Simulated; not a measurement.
Input and command of a calculation (plane waves; scalar-relativistic PAW potentials unless the input names others):

```yaml
crystal:
  lattice:
    - [2.4650495083, 0.0, 0.0]
    - [-1.2325247541, 2.1347954957, 0.0]
    - [0.0, 0.0, 25.6987123411]
  atoms:
    - { symbol: C, position: [0.6666666667, 0.3333333334, 0.3307558716] }
    - { symbol: C, position: [0.3333333333, 0.6666666667, 0.330818521] }
    - { symbol: C, position: [0.3333333333, 0.6666666667, 0.4610562199] }
    - { symbol: C, position: [0.0, 0.0, 0.4611188691] }
    - { symbol: C, position: [0.0, 0.0, 0.5913565681] }
    - { symbol: C, position: [0.6666666667, 0.3333333334, 0.5914192174] }
    - { symbol: B, position: [0.6666666667, 0.8333333334, 0.8328605985], spin: 1.0 }
basis:
  ecutwfc: 420
kpoints:
  mp_grid: { grid: [12, 12, 1] }
hamiltonian:
  xc: pbe
  dispersion: d3bj
scf:
  occupations: { method: fermi_dirac, width: 0.3 }
  n_extra_bands: 0
  max_iter: 75
output:
  forces: true
  eigenvalues: true
  stress: true
magnetization:
  spin_polarized: true
efield:
  axis: 3
  dipole_correction: true
  ramp_width: 0.04
```

```bash
dft run input.yaml --threads 1 --pin off --max-ram 2560MiB --backend cpu --events-out ev --progress --plain --runs-dir out
```

Question: What will the program do with this input?

Answer: The program refuses it, because of too few bands (scf.n_extra_bands: not typed → 0). Also changed, but not at fault: scf.occupations: {"method": "gaussian", "width": 0.05} → {"method": "fermi_dirac", "width": 0.3}. With the sound run's settings it is accepted.

Abridged log:
```
Error: inconsistent input (scf.n_extra_bands, scf.occupations.method): n_bands = 14 leaves no empty band above the 14 bands per channel that the deck's 27 electrons occupy, and the occupations search for the Fermi level (a smearing at a finite width, or tetrahedra): a level found among occupied bands alone can fill a metal as an insulator; raise scf.n_extra_bands until at least 15 bands are solved (omitted, it auto-derives to 23) (see scf.n_extra_bands in the input reference)
```